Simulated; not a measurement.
NaBi:
```yaml
crystal:
  lattice:
    - [3.42224, 0.00000, 0.00000]
    - [0.00000, 3.42224, 0.00000]
    - [0.00000, 0.00000, 4.95754]
  atoms:
    - { symbol: Na, position: [0.50000, 0.50000, 0.50000] }
    - { symbol: Bi, position: [0.00000, 0.00000, 0.00000] }
```

This is the PBE-relaxed structure.

Problem. All from plane-wave PAW PBE, unless another level is named. Estimate the formation energy from the elements (no fitted shifts).

Solution. -30 kJ/mol of atoms.

Problem. Predict the density of states at the Fermi level.

Solution. 0.37 states/eV per atom (mean over ±0.08 eV).

Space group P4/mmm (L1₀ or tetragonal B2). The workflow started from a Materials Project entry (that database holds measured and hypothetical structures alike); the Crystallography Open Database copy checked does not list it. With Na and Bi taken as one species the cell has the higher symmetry Fm-3m, so it may be an ordered model of a mixed-site phase. Its standing as an ambient phase is unchecked. Symmetry was held in the PBE relaxation; whether a distortion lowers the energy is not shown. The references are the lowest solids computed at this level, not always the standard phases. Spin–orbit coupling is left out wherever it is not named.

Potentials: the later of the program's two PAW sets.
